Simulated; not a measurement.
The cell whose phonons are given is a generated cell of Rh: the first start was made by placing the elements on the sites of a structure type, and the end was not matched to a known phase here, so it may be hypothetical. Known forms of Rh include space group No. 225.

Phonons of a relaxed structure of Rh by density-functional perturbation theory (low response-accuracy setting, no LO–TO term) at Γ and zone-boundary points with q components 0 or ½ of the primitive reciprocal vectors. Level of theory: r2SCAN (plane waves to 500 eV, PAW, scalar-relativistic). Γ-centred k-mesh 18×18×18, Fermi–Dirac smearing 0.05 eV. The values are rounded to 5 cm⁻¹; in metals and narrow-gap cells they move by 10 % and more with mesh and smearing.

```
Rh
1.0
    2.51229     0.00000     0.00000
    0.00000     2.51229     0.00000
    0.00000     0.00000     2.51229
Rh
1
Direct
  0.00000   0.00000   0.00000
```

Space group Pm-3m (No. 221), simple cubic type.

**Question.** Are there soft modes? Where, and how strong?

**Answer.** It is dynamically unstable: imaginary modes at X (½, 0, 0) (55i cm⁻¹), M (½, ½, 0) (65i cm⁻¹).

**Question.** Give the phonon wavenumbers.

**Answer.** 
```csv
q,wavenumbers (cm⁻¹; i marks imaginary)
Γ,0 (×3)
"X (½, 0, 0)","55i (×2), 160"
"M (½, ½, 0)","65i, 145 (×2)"
"R (½, ½, ½)",160 (×3)
```

**Question.** The atoms are displaced along the most unstable mode at M (½, ½, 0) (largest move 0.15 Å) and cell and atoms are relaxed. What results?

**Answer.** The pattern moves Rh by 1.00 (largest amplitude of each element, relative to the largest of all) and lowers the symmetry to P4/nmm (No. 129) in a cell of 2 atoms. On relaxation it does not go back: it reaches I4/mmm (No. 139), AFLOW prototype A_tI2_139_a (A_a), 0.58 eV/atom below the parent; volume -11.3 %.

```cif
data_Rh2
_chemical_formula_sum 'Rh2'
_space_group_name_H-M_alt 'I4/mmm'
_space_group_IT_number 139
_space_group_name_Hall '-I 4 2'
_cell_length_a 3.25487
_cell_length_b 3.25487
_cell_length_c 2.65519
_cell_angle_alpha 90.000
_cell_angle_beta 90.000
_cell_angle_gamma 90.000
loop_
_atom_site_label
_atom_site_type_symbol
_atom_site_symmetry_multiplicity
_atom_site_Wyckoff_symbol
_atom_site_fract_x
_atom_site_fract_y
_atom_site_fract_z
_atom_site_occupancy
Rh1 Rh 2 a 0.00000 0.00000 0.00000 1
```
(The calculation used a cell of 1 atom; values per cell refer to that cell.)

**Question.** The atoms are displaced along the most unstable mode at X (½, 0, 0) (one member of a degenerate set) (largest move 0.15 Å) and cell and atoms are relaxed. What results?

**Answer.** The pattern moves Rh by 1.00 (largest amplitude of each element, relative to the largest of all) and lowers the symmetry to Pmma (No. 51) in a cell of 2 atoms. On relaxation it does not go back: it reaches P6/mmm (No. 191), AFLOW prototype A_hP1_191_a (A_f, as in Sn), 0.29 eV/atom below the parent; volume -5.8 %.

Rh is taken in the hexagonal space group P6/mmm (No. 191), Pearson symbol hP1. Lattice parameters: a = b = 2.6168 Å, c = 2.5198 Å, α = β = 90.00°, γ = 120.00°. Rh on 1a is surrounded by 8 Rh at 2.520–2.617 Å. (Neighbours: up to the widest gap in distance over summed covalent radii, below 1.35, at either atom.)

No spin polarisation in the result.
